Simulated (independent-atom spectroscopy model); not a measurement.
# X-ray reflectivity of Pd / InP

Calculated: specular X-ray reflectivity by Parratt recursion with Névot-Croce roughness and Henke factors; no beam divergence or background; θ is the grazing angle of incidence, not 2θ. Photon energy 8047.8 eV; layers from the top.

| layer | density (g/cm³) | thickness (nm) | roughness of its top (nm) |
| --- | --- | --- | --- |
| Pd | 10.53 | 24.5 | 0.76 |
| InP | 4.81 | substrate | 0.92 |

(θ (°), log₁₀ R): (0.090, -0.02), (0.130, -0.02), (0.170, -0.03), (0.210, -0.04), (0.250, -0.05), (0.290, -0.07), (0.330, -0.09), (0.370, -0.12), (0.410, -0.19), (0.450, -0.48), (0.490, -0.90), (0.530, -1.06), (0.570, -1.69), (0.610, -1.46), (0.650, -1.65), (0.690, -2.28), (0.730, -2.09), (0.770, -2.02), (0.810, -2.41), (0.850, -2.87), (0.890, -2.55), (0.930, -2.55), (0.970, -2.96), (1.010, -3.35), (1.050, -3.04), (1.090, -3.02), (1.130, -3.38), (1.170, -3.81), (1.210, -3.55), (1.250, -3.48), (1.290, -3.76), (1.330, -4.21), (1.370, -4.08), (1.410, -3.95), (1.450, -4.13), (1.490, -4.56), (1.530, -4.61), (1.570, -4.44), (1.610, -4.53), (1.650, -4.88), (1.690, -5.12), (1.730, -4.97), (1.770, -4.98), (1.810, -5.23), (1.850, -5.55), (1.890, -5.51), (1.930, -5.46), (1.970, -5.63), (2.010, -5.94), (2.050, -6.05)

The reflectivity stays below one half from 0.45° on. Away from its ends the grid shows 9 minima deeper than 0.02 in log₁₀ R, and log₁₀ R is -6.1 at 2.05°.
